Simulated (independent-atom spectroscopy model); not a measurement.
Calculated: specular X-ray reflectivity by Parratt recursion with Névot-Croce roughness and Henke factors; no beam divergence or background; θ is the grazing angle of incidence, not 2θ. Photon energy 8047.8 eV (λ = 1.5406 Å).

Problem. A film of Al₂O₃ lies on SiO₂ (density 2.2 g/cm³, roughness 0.91 nm). What thickness, density and surface roughness give this curve?

| θ (°) | log₁₀ R |
| --- | --- |
| 0.09 | 0.00 |
| 0.13 | -0.01 |
| 0.17 | -0.01 |
| 0.21 | -0.01 |
| 0.25 | -0.05 |
| 0.29 | -0.41 |
| 0.33 | -1.43 |
| 0.37 | -1.18 |
| 0.41 | -1.77 |
| 0.45 | -2.18 |
| 0.49 | -1.90 |
| 0.53 | -2.14 |
| 0.57 | -2.76 |
| 0.61 | -2.62 |
| 0.65 | -2.50 |
| 0.69 | -2.78 |
| 0.73 | -3.25 |
| 0.77 | -3.08 |
| 0.81 | -2.99 |
| 0.85 | -3.24 |
| 0.89 | -3.62 |
| 0.93 | -3.50 |
| 0.97 | -3.41 |
| 1.01 | -3.61 |
| 1.05 | -3.93 |
| 1.09 | -3.88 |
| 1.13 | -3.79 |
| 1.17 | -3.94 |
| 1.21 | -4.21 |
| 1.25 | -4.23 |
| 1.29 | -4.14 |
| 1.33 | -4.24 |
| 1.37 | -4.47 |
| 1.41 | -4.54 |
| 1.45 | -4.48 |
| 1.49 | -4.54 |
| 1.53 | -4.73 |
| 1.57 | -4.83 |
| 1.61 | -4.80 |
| 1.65 | -4.84 |
| 1.69 | -4.98 |
| 1.73 | -5.10 |
| 1.77 | -5.10 |
| 1.81 | -5.13 |
| 1.85 | -5.24 |
| 1.89 | -5.36 |
| 1.93 | -5.39 |
| 1.97 | -5.42 |
| 2.01 | -5.51 |
| 2.05 | -5.62 |
| 2.09 | -5.67 |
| 2.13 | -5.71 |
| 2.17 | -5.79 |
| 2.21 | -5.88 |
| 2.25 | -5.95 |
| 2.29 | -6.00 |
| 2.33 | -6.06 |
| 2.37 | -6.15 |
| 2.41 | -6.22 |
| 2.45 | -6.28 |

Solution. The curve was made with thickness 25.9 nm, density 3.51 g/cm³ and roughness 0.49 nm. In a fit the fringe spacing fixes the thickness, the fringe contrast, and the critical angle where the film's is the higher one, the density, and the decay at high angle the roughness. Three successive clear minima on this grid, from 1.25° to 1.57°, give λ/(2Δsin θ) ≈ 28 nm without a refraction correction.
